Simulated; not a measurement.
An elastic tensor (GPa, Voigt order, standard axes) from the unnamed program at the PBEsol level (PAW):

```csv
,1,2,3,4,5,6
1,169,99.5,104,0.0,0.0,0.0
2,99.5,169,104,0.0,0.0,0.0
3,104,104,215,0.0,0.0,0.0
4,0.0,0.0,0.0,60.1,0.0,0.0
5,0.0,0.0,0.0,0.0,60.1,0.0
6,0.0,0.0,0.0,0.0,0.0,34.8
```

Question: Which compound is it?
A. CuCl, wurtzite
B. Cu3Sn, P6_3/mmc (Cu on 6h, Sn on 2c)
C. HfB2, P6/mmm (Hf on 1a, B on 2d)
D. Rh, dhcp (α-La type)

Answer: B, Cu3Sn, P6_3/mmc (Cu on 6h, Sn on 2c)

The workflow started from a Materials Project entry (that database holds measured and hypothetical structures alike); the Crystallography Open Database copy checked does not list it. COD files the formula under space group No. 59, 63, so this cell is another polymorph or a model. Its standing as an ambient phase is unchecked. The PBEsol relaxation kept the symmetry of its start; of distortions, only those at the zone centre were tested. No spin polarisation was allowed. As this level gives no gap, shear constants depend on the k-mesh and smearing (Fermi–Dirac, 0.1 eV here). Scalar-relativistic: spin–orbit coupling is off unless named, which matters more the heavier the elements.

Potentials: the later of the program's two PAW sets.
